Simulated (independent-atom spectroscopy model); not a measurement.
## Ion backscattering of Rb₂AgIrF₆

Material: Rb₂AgIrF₆, density 5.483 g/cm³ (from a DFT-relaxed cell). Calculated for a thin film: kinematic factor at the mean atomic weight, Rutherford cross section in the laboratory frame with L'Ecuyer screening, area = atoms × cross section. Energy loss, isotope splitting and nuclear resonances are left out, resolution is ideal, and atoms about as light as the ion give no peak.

Input settings:

```yaml
task: "rbs"
elements: ["Rb", "Ag", "Ir", "F"]
counts: [2, 1, 1, 6]
density: 5.483   # g/cm^3
ion: "He"
ion_energy: 1.0   # MeV
scattering_angle: 170   # deg
```

Conditions: 1 MeV ⁴He ions, scattering angle 170°.

```tsv
energy (keV)	assignment	relative intensity	kinematic factor	cross section (b/sr)
428	F	7.7	0.4278	0.389
830	Rb	47.0	0.8302	7.08
863	Ag	37.8	0.8630	11.4
921	Ir	100.0	0.9207	30.2
```

Question: How do the shares of the listed intensity compare with the atomic fractions?

Answer: Ir: 51.9 % of the intensity, 10.0 % of the atoms; Rb: 24.4 % of the intensity, 20.0 % of the atoms; Ag: 19.6 % of the intensity, 10.0 % of the atoms; F: 4.0 % of the intensity, 60.0 % of the atoms. The Rutherford cross section grows roughly as Z².
